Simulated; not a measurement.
A starting guess for InSb:

```
CELL_PARAMETERS angstrom
      4.45507     0.00000     0.00000
     -2.22753     3.85820     0.00000
      0.00000     0.00000     6.20927
ATOMIC_POSITIONS crystal
  In 0.00000 0.00000 0.00000
  In 0.00000 0.00000 0.50000
  Sb 0.33333 0.66667 0.25000
  Sb 0.66667 0.33333 0.75000
```

Question: What pressure does PBE in a plane-wave PAW code find here?

Answer: 7.5 GPa.

Question: Cell and atoms are relaxed under the start's symmetry. What changes?

Answer: The volume grows by 10.0 % and the energy changes by -127 meV/atom; space group P6_3/mmc. Structure at the end of this first relaxation, on a coarse k-mesh:
```
CELL_PARAMETERS angstrom
      4.25752     0.00000     0.00000
     -2.12876     3.68712     0.00000
      0.00000     0.00000     7.47743
ATOMIC_POSITIONS crystal
  In 0.00000 0.00000 0.00000
  In 0.00000 0.00000 0.50000
  Sb 0.33333 0.66667 0.25000
  Sb 0.66667 0.33333 0.75000
```

The start of the workflow was typed in or built on a structure type; neither database checked (COD, Materials Project) lists it. It is not the phase usual at ambient conditions (space group No. 216). The PBE relaxation kept the symmetry of its start; whether a distortion lowers the energy is not shown. Scalar-relativistic: spin–orbit coupling is off unless named, which matters more the heavier the elements.

Potentials: the later of the program's two PAW sets.
